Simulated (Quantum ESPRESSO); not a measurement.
```cif
data_As2Ga2
_chemical_formula_sum 'Ga2 As2'
_space_group_name_H-M_alt 'P63mc'
_space_group_IT_number 186
_space_group_name_Hall 'P 6c -2c'
_cell_length_a 3.99095
_cell_length_b 3.99095
_cell_length_c 6.57155
_cell_angle_alpha 90.000
_cell_angle_beta 90.000
_cell_angle_gamma 120.000
loop_
_atom_site_label
_atom_site_type_symbol
_atom_site_symmetry_multiplicity
_atom_site_Wyckoff_symbol
_atom_site_fract_x
_atom_site_fract_y
_atom_site_fract_z
_atom_site_occupancy
Ga1 Ga 2 b 0.33333 0.66667 0.00000 1
As1 As 2 b 0.33333 0.66667 0.37400 1
```

Cell and atoms were relaxed with PBEsol from Materials Project entry mp-8883, within its symmetry.

Task: What does norm-conserving PBE (stringent potentials; Quantum ESPRESSO, 114 Ry, without SOC) give for the electronic structure near the Fermi level?

Result: The PBE gap is direct, 0.50 eV at Γ. Spin-orbit splittings are left out.

This is not the ordinary phase of the substance; no match was found in the copy of COD used, and its stability was not checked.
